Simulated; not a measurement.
CdI2-type ThP₂

The computed numbers are results of PBEsol, scalar-relativistic (no spin polarisation) in a plane-wave PAW code at 420 eV, Γ-centred 8×8×6 mesh, 0.05 eV Gaussian smearing. The datasets are the program's generated set soft_2.

```xyz
3
Lattice="4.5105 0.0000 0.0000 -2.2552 3.9062 0.0000 0.0000 0.0000 5.3040" Properties=species:S:1:pos:R:3 pbc="T T T"
Th    0.0000    0.0000    0.0000
P     0.0000    2.6041    1.2290
P     2.2552    1.3021    4.0750
```

The structure was built from a prototype; whether the compound forms in it isn't claimed.

At this volume the pressure is -5.0 GPa, so the search was stopped short, and this level's equilibrium lies at a smaller volume.

The cell has space group P-3m1 (read at 0.01 Å). In it the stress is -4.98, -4.98, -4.93, 0.00, 0.00, 0.00 GPa and the largest force component 0.001 eV/Å. Each change below starts from this cell, without further relaxation. Stress is in GPa, positive in compression, in the order xx, yy, zz, yz, xz, xy; energies are counted from the cell above and are free energies with the smearing's entropy, which match forces and stress in a metal.

Q: What happens when atom 2 (P) is moved by 0.20 Å along x?

A: The energy changes by 57.6 meV per cell, and the force on it along the shift is -0.597 eV/Å (−F/u = 2.99 eV/Å²). Stress: -4.19, -4.50, -4.66, -0.41, -1.57, 1.95.
```
atom  Fx (eV/Å)      Fy      Fz
 Th1      0.654   0.154  -0.195
  P2     -0.597  -0.179   0.178
  P3     -0.056   0.025   0.017
```
In a harmonic crystal the energy would rise by −½F·u = ½ × 2.99 × 0.20² eV = 59.7 meV, close to the run's value; the rest is anharmonic or numerical.

No spin–orbit coupling, a notable omission for heavy elements.

Of two timed runs behind this (PBEsol single point; inputs of 3 atoms), the shorter took 12 s of wall time and the longer 14 s, on 4 threads (processor not recorded). Launch command: `dft run input.yaml --threads 4 --pin off --max-ram 4096MiB --backend cpu --events-out ev --progress --plain --runs-dir out`. The program was a development build.
